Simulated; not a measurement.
The relaxed structure here is a generated cell of ZnCu2SnSe4: the first start was made by a random draw of sites in a space group, and the end was not matched to a known phase here, so it may be hypothetical. Known forms of ZnCu2SnSe4 include space group No. 82.

The end point of a relaxation of ZnCu₂SnSe₄. Space group Fmm2 (No. 42). All values below come from PBEsol (plane waves to 420 eV, PAW, scalar-relativistic).

Space group Fmm2 (No. 42); a = 5.1890 Å, b = 14.0500 Å, c = 10.1766 Å, α = 90.00°, β = 90.00°, γ = 90.00°

| atom | site | symmetry | x | y | z |
|---|---|---|---|---|---|
| Cu | 8b | ..2 | 0.2500 | 0.2500 | 0.4175 |
| Se | 8c | m.. | 0.0000 | 0.1133 | 0.4246 |
| Se | 8b | ..2 | 0.2500 | 0.2500 | 0.1695 |
| Sn | 4a | mm2 | 0.0000 | 0.0000 | 0.2100 |
| Zn | 4a | mm2 | 0.0000 | 0.0000 | 0.6184 |
(The calculation used a cell of 8 atoms; values per cell refer to that cell.)

| Property | Value |
|---|---|
| Volume per atom | 23.19 Å³ |
| Band gap | no gap (metallic) |
| Density of states at the Fermi level | about 0.45 states/eV/atom (0.05 eV Fermi–Dirac broadening, 11×11×11 k-mesh) |
| Shortest distances | Cu–Se 2.32 Å; Se–Zn 2.53 Å; Se–Se 2.59 Å; Cu–Cu 2.59 Å |
| k-mesh | 11×11×11 |

Band energies at high-symmetry points (eV from the Fermi level; labels of this space group; no spin-orbit coupling), from −5 eV up to 5.0 eV:

```json
[
 {"point": "Γ", "energies": "-4.69 -4.62 -3.89 -3.76 -3.73 -3.47 -3.35 -3.12 -3.04 -2.89 -2.77 -2.58 -2.51 -2.47 -2.42 -1.65 -1.14 -1.06 0.84 1.12 1.60 1.77 2.08 2.93 3.17 4.92"},
 {"point": "Y", "energies": "-4.91 -4.73 -4.59 -4.38 -3.91 -3.63 -3.08 -3.08 -2.95 -2.81 -2.47 -2.42 -2.28 -2.25 -2.03 -1.66 -1.31 -0.48 -0.10 0.56 0.90 1.37 1.72 3.36 3.90"},
 {"point": "T", "energies": "-4.86 -4.55 -4.49 -4.01 -3.58 -3.40 -3.21 -2.95 -2.89 -2.59 -2.49 -2.43 -2.39 -1.98 -1.66 -1.56 -1.04 0.32 0.51 0.87 1.06 1.95 2.15 2.85 3.81"},
 {"point": "Z", "energies": "-4.26 -3.74 -3.50 -3.48 -3.06 -2.93 -2.51 -2.47 -2.43 -2.37 -2.16 -1.67 -1.56 -0.80 -0.71 -0.60 0.12 0.55 0.82 2.10 2.69 3.23 3.86 4.67"},
 {"point": "Σ0", "energies": "-4.53 -4.35 -4.05 -3.78 -3.61 -3.47 -3.36 -3.26 -2.67 -2.62 -2.54 -2.45 -2.35 -2.22 -2.18 -1.73 -1.34 -0.67 -0.58 1.01 1.71 2.11 2.61 3.09 4.44 4.69 4.78"},
 {"point": "U0", "energies": "-4.53 -4.35 -4.05 -3.78 -3.61 -3.47 -3.36 -3.26 -2.67 -2.62 -2.54 -2.45 -2.35 -2.22 -2.18 -1.73 -1.34 -0.67 -0.58 1.01 1.71 2.11 2.61 3.09 4.44 4.69 4.78"},
 {"point": "C0", "energies": "-4.84 -4.78 -4.46 -4.29 -3.65 -3.54 -3.42 -3.23 -2.92 -2.91 -2.82 -2.59 -2.58 -2.22 -2.14 -1.74 -1.49 -1.44 -1.03 -0.43 0.09 0.39 2.57 2.86 3.66 4.04 4.29"},
 {"point": "A0", "energies": "-4.84 -4.78 -4.46 -4.29 -3.65 -3.54 -3.42 -3.23 -2.92 -2.91 -2.82 -2.59 -2.58 -2.22 -2.14 -1.74 -1.49 -1.44 -1.03 -0.43 0.09 0.39 2.57 2.86 3.66 4.04 4.29"}
]
```

No spin polarisation in the result.

The run could not lose the symmetry of its start, so the end can be a saddle point.
